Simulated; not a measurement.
Input file for the unnamed code:

Unnamed-code input:
```yaml
crystal:
  lattice:
    - [0.0, 2.879350336, 2.879350336]
    - [2.879350336, 0.0, 2.879350336]
    - [2.879350336, 2.879350336, 0.0]
  atoms:
    - { symbol: Y, position: [0.5, 0.5, 0.5] }
    - { symbol: Se, position: [0.0, 0.0, 0.0] }
kpoints:
  mp_grid: { grid: [12, 12, 12] }
  band_path:
    path:
      - [[0.0, 0.0, 0.0], [0.5, 0.0, 0.5], [0.625, 0.25, 0.625]]  # Γ-X-U
      - [[0.375, 0.375, 0.75], [0.0, 0.0, 0.0], [0.5, 0.5, 0.5], [0.5, 0.25, 0.75], [0.5, 0.0, 0.5]]  # K-Γ-L-W-X
    npoints: 18
hamiltonian:
  xc: r2scan
  pseudopotentials: { kind: paw }
scf:
  n_extra_bands: 8
  convergence: { dr2_threshold: 0.0000000001 }
  occupations: { method: gaussian, width: 0.05 }
checkpoint: { write: metal.run }
output:
  forces: true
  stress: true
  eigenvalues: true
  cutoff_correction: 700 eV
  dos:
    e_range: [-15.0, 12.0]
    de: 0.05
    nscf_kmesh: { grid: [19, 19, 19] }
    projected: { site_lists: { cell: [Se, Y] } }
```

Output (shortened):

```
Pseudopotentials: kind: paw
Pseudopotential: Y, paw, valence charge 11
Pseudopotential: Se, paw, valence charge 16
Functional definition: r2SCAN
Crystal: 2 atoms, lattice volume = 47.743 Å³
Basis set: ecut = 500 eV, 1243 PW (Γ), exchange–correlation on 120×120×120 points (64 copies of the dense FFT grid, shifted against one another)
Bands: 22, of which v1, the nominal top of the filled ones, is band 14 counted from 1 (13 counted from 0)
Symmetry: 48 space group operations
Space group: Fm-3m (ITA 225), of the structure as read, at distance tolerance 3.6e-5 Å
k-points: 72 of 1728
PAW frozen core: Y, regenerated for the run's functional
PAW frozen core: Se, regenerated for the run's functional
Initial wavefunctions: pseudopotential atomic-orbital guess
Eigensolver: davidson
Functional: x = r2scan, c = r2scan; τ floored in thin density (d = 2e-4 eV/Å³)
SCF iter   1: F=—  HF=-9341.847264 eV  |F-HF|=—  |Δ(HF+E_count)|=         —  Δρ=5.98e-3  dr2=2.81e-2  dr2_τ=9.99e-3  ethr=1.77e-3  ⟨swp⟩=6.0  Hψ=7696  notcnv=0  defer=1
all-band conjugate gradients solve this SCF's bands
preconditioner: auto → none
SCF iter   2: F=—  HF=-9341.893317 eV  |F-HF|=—  |Δ(HF+E_count)|=   4.61e-2  Δρ=2.44e-3  dr2=1.24e-3  dr2_τ=7.08e-4  ethr=1.04e-4  ⟨swp⟩=2.9  Hψ=3489  notcnv=0  defer=231
SCF iter   3: F=—  HF=-9341.893776 eV  |F-HF|=—  |Δ(HF+E_count)|=   4.59e-4  Δρ=1.25e-3  dr2=3.52e-4  dr2_τ=1.57e-5  ethr=4.61e-6  ⟨swp⟩=2.0  Hψ=2302  notcnv=0  defer=231
SCF iter   4: F=—  HF=-9341.893961 eV  |F-HF|=—  |Δ(HF+E_count)|=   1.84e-4  Δρ=5.16e-4  dr2=6.28e-5  dr2_τ=3.07e-6  ethr=1.30e-6  ⟨swp⟩=2.0  Hψ=1615  notcnv=0  defer=231
SCF iter   5: F=—  HF=-9341.893969 eV  |F-HF|=—  |Δ(HF+E_count)|=   8.20e-6  Δρ=1.02e-4  dr2=3.04e-6  dr2_τ=1.97e-7  ethr=2.33e-7  ⟨swp⟩=2.0  Hψ=2326  notcnv=0  defer=231
SCF iter   6: F=—  HF=-9341.893968 eV  |F-HF|=—  |Δ(HF+E_count)|=   7.87e-7  Δρ=4.20e-5  dr2=1.06e-6  dr2_τ=2.22e-8  ethr=1.13e-8  ⟨swp⟩=2.0  Hψ=2332  notcnv=0  defer=231
SCF iter   7: F=—  HF=-9341.893968 eV  |F-HF|=—  |Δ(HF+E_count)|=   6.76e-8  Δρ=5.65e-6  dr2=1.80e-8  dr2_τ=2.38e-10  ethr=3.92e-9  ⟨swp⟩=2.0  Hψ=1671  notcnv=0  defer=231
SCF iter   8: F=—  HF=-9341.893968 eV  |F-HF|=—  |Δ(HF+E_count)|=   3.74e-9  Δρ=8.09e-7  dr2=4.07e-10  dr2_τ=1.04e-11  ethr=6.65e-11  ⟨swp⟩=2.3  Hψ=1863  notcnv=0  defer=231
SCF iter   9: F=-9341.893968 eV  HF=-9341.893968 eV  |F-HF|=0.00e0  |Δ(HF+E_count)|=  1.16e-10  Δρ=1.34e-7  dr2=1.11e-11  dr2_τ=2.08e-13  ethr=1.00e-12  ⟨swp⟩=8.6  Hψ=6566  notcnv=0
SCF 1 converged in 9 iterations: F = -9341.893968 eV  dr2 = 1.11e-11
NSCF: frozen V_eff on 110 k-points
NSCF: frozen V_eff on 220 k-points
SCF converged after 9 iterations
Free energy (F): -9341.893968 eV
Harris-Foulkes:  -9341.893968 eV  (|F-HF|=0.00e0)
Internal energy: -9341.893620 eV  (E = F + TS)
E sigma→0 (E₀):  -9341.893794 eV
Entropy (-TS):   -0.000348 eV (-0.174 meV/atom)
Estimated correction to a cutoff of 700 eV: -0.001873 eV
Fermi energy:    12.901073 eV
--- Per-component energies (eV) ---
  E_band       = -457.064512
  E_kinetic    = 427.360113
  E_local      = -2908.065797  (includes V_loc(G=0)·N_el)
  E_nonlocal   = -546.189288
  E_hartree    = 1362.959788
  E_xc         = -268.847200
  E_vxc        = -330.891209  (∫ρ·V_xc dr)
  E_paw        = -4766.562919  (= ΣΔE_a)
  E_vpaw       = 157.674601  (= ΣTr[D̂ρ^β])
  E_aug_tail   = -0.000202  (compensation charges beyond the density's cutoff)
  E_vtau       = 17.127824  (kinetic-family band-sum trace: ∫τ·v_τ [+ j·A + Jᵃ·Aᵃ] dr)
  E_ewald      = -2640.629391
  E_core_change = -1.918724  (= ΣΔE_core)
  E_smearing   = -0.000348  (= −TS)
  E_closure    = 0.000000  (closes the sum)
  Σ components = -9341.893968   (vs F -9341.893968, Δ=0.00e0)
  [band-id]    e_kinetic+e_local+e_nonlocal+2·e_hartree+e_vxc+e_vpaw+e_augmentation_tail+e_vtau = -457.064382   (vs E_band -457.064512, Δ=1.31e-4)
--- Forces (eV/Å), atoms counted from 1 ---
  atom   1  Y      0.00000000     0.00000000     0.00000000
  atom   2  Se     0.00000000     0.00000000     0.00000000
  max |Σ_I F_I| component: 0.0 eV/Å
--- Stress (GPa, compression-positive) ---
       -0.000315       0.000000       0.000000
        0.000000      -0.000315       0.000000
        0.000000       0.000000      -0.000315
  P = ⅓ Tr σ = -0.0003 GPa (-0.003 kbar)
  The stress holds the Pulay correction. Without it, at fixed plane waves, as pw.x and ABINIT print it: P = -0.0246 GPa
  The stress includes an estimate of the error left by incomplete SCF convergence (largest component  0.0000 GPa …
--- Band table (eV; the first three rows and the last of 72) ---
  k-point 0: bands = ["-37.2443", "-37.2443", "-37.2333", "-37.2333", "-37.2333", "-32.5807", "-11.8859", "-11.8859", "-11.8859", "-3.1138", "9.3736", "9.3736", "9.3736", "12.6781", "12.6781", "12.6781", "13.4791", "13.4791", "13.9332", "19.4178", "24.9031", "24.9031"]
  k-point 1: bands = ["-37.2443", "-37.2443", "-37.2333", "-37.2333", "-37.2333", "-32.5796", "-11.9053", "-11.8869", "-11.8869", "-3.0500", "8.9444", "9.1738", "9.1738", "12.7716", "12.8105", "12.8105", "13.7904", "13.7904", "14.3523", "19.6955", "24.0969", "24.4848"]
  k-point 2: bands = ["-37.2443", "-37.2443", "-37.2333", "-37.2333", "-37.2333", "-32.5767", "-11.9577", "-11.8897", "-11.8897", "-2.8720", "8.0455", "8.7321", "8.7321", "12.9146", "13.1513", "13.1513", "14.6083", "14.6083", "15.3663", "20.3185", "22.9453", "23.3817"]
  k-point 71: bands = ["-37.2449", "-37.2442", "-37.2332", "-37.2332", "-37.2330", "-32.5589", "-12.0203", "-12.0203", "-11.9807", "-2.3073", "7.2800", "7.3515", "7.3515", "13.7141", "13.7141", "15.3175", "15.8671", "16.0915", "20.2380", "20.4493", "20.7521", "20.7521"]
  band table: 22 of 22 bands, residual norms ≤ 1.0e-3 eV
```

Cost: very roughly 26 core-seconds on shared cores.

The first step of the workflow began from a Materials Project structure, measured or hypothetical; the Crystallography Open Database files this formula in space group No. 225, but the cells were not matched. Its standing as an ambient phase is unchecked. The r²SCAN relaxation kept the symmetry of its start; whether a distortion lowers the energy is not shown. No spin polarisation was allowed. With an odd number of electrons in the cell and no spin polarisation, the count alone makes it a metal. Scalar-relativistic: spin–orbit coupling is off unless named, which matters more the heavier the elements.

Potentials: the later of the program's two PAW sets.

The unnamed code is a plane-wave DFT program.
